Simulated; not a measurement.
Input:

Ga$_{3}$Mo in space group I4/mmm (No. 139; Ga on 2b, Ga on 4d, Mo on 2a), a = b = 3.744 Å, c = 8.442 Å, α = β = γ = 90.00°; the cell used has 4 atoms.

This is the PBEsol-relaxed structure.

**Question.** All from plane-wave PAW PBEsol, unless another level is named. Estimate the formation energy from the elements (no fitted shifts).

**Answer.** -0.10 eV/atom.

**Question.** Predict the density of states at the Fermi level.

**Answer.** 0.77 states/eV per atom (mean over ±0.08 eV).

A made-up cell: these elements were put on the sites of a structure type; neither database checked (COD, Materials Project) lists it. Whether it is the stable phase at ambient conditions was not checked. The PBEsol relaxation kept the symmetry of its start; whether a distortion lowers the energy is not shown. The run is not spin-polarised. Axis ratios of metals converge slowly with the k-mesh, so a and c are less sure than the volume. The references are the lowest solids computed at this level, not always the standard phases. Scalar-relativistic: spin–orbit coupling is off unless named, which matters more the heavier the elements.

Potentials: the earlier of the program's two PAW sets. The files were generated under PBE; for other functionals the program regenerates the frozen cores, and for LDA and PBEsol the local potential too.
